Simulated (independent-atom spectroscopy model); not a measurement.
# X-ray reflectivity of Al₂O₃ / Hf / Ti / SrTiO₃

Calculated: specular X-ray reflectivity by Parratt recursion with Névot-Croce roughness and Henke factors; no beam divergence or background; θ is the grazing angle of incidence, not 2θ. Photon energy 10000 eV; layers from the top.

| layer | density (g/cm³) | thickness (nm) | roughness of its top (nm) |
| --- | --- | --- | --- |
| Al₂O₃ | 3.45 | 1.91 | 0.64 |
| Hf | 12.27 | 9.12 | 0.23 |
| Ti | 4.49 | 42.9 | 0.96 |
| SrTiO₃ | 5.12 | substrate | 0.8 |

| θ (°) | log₁₀ R |
| --- | --- |
| 0.06 | -0.01 |
| 0.07 | -0.02 |
| 0.08 | -0.02 |
| 0.09 | -0.02 |
| 0.1 | -0.03 |
| 0.11 | -0.03 |
| 0.12 | -0.03 |
| 0.13 | -0.04 |
| 0.14 | -0.04 |
| 0.15 | -0.04 |
| 0.16 | -0.05 |
| 0.17 | -0.05 |
| 0.18 | -0.06 |
| 0.19 | -0.06 |
| 0.2 | -0.07 |
| 0.21 | -0.08 |
| 0.22 | -0.09 |
| 0.23 | -0.10 |
| 0.24 | -0.11 |
| 0.25 | -0.13 |
| 0.26 | -0.15 |
| 0.27 | -0.16 |
| 0.28 | -0.18 |
| 0.29 | -0.21 |
| 0.3 | -0.24 |
| 0.31 | -0.27 |
| 0.32 | -0.30 |
| 0.33 | -0.35 |
| 0.34 | -0.40 |
| 0.35 | -0.45 |
| 0.36 | -0.50 |
| 0.37 | -0.57 |
| 0.38 | -0.64 |
| 0.39 | -0.74 |
| 0.4 | -0.84 |
| 0.41 | -0.93 |
| 0.42 | -1.04 |
| 0.43 | -1.16 |
| 0.44 | -1.30 |
| 0.45 | -1.47 |
| 0.46 | -1.62 |
| 0.47 | -1.76 |
| 0.48 | -1.89 |
| 0.49 | -2.05 |
| 0.5 | -2.20 |
| 0.51 | -2.28 |
| 0.52 | -2.26 |
| 0.53 | -2.21 |
| 0.54 | -2.19 |
| 0.55 | -2.19 |
| 0.56 | -2.18 |
| 0.57 | -2.15 |
| 0.58 | -2.12 |
| 0.59 | -2.10 |
| 0.6 | -2.10 |
| 0.61 | -2.13 |
| 0.62 | -2.17 |
| 0.63 | -2.20 |
| 0.64 | -2.22 |
| 0.65 | -2.24 |

The reflectivity stays below one half from 0.32° on. Away from its ends the grid shows 1 minimum deeper than 0.02 in log₁₀ R, and log₁₀ R is -2.2 at 0.65°.
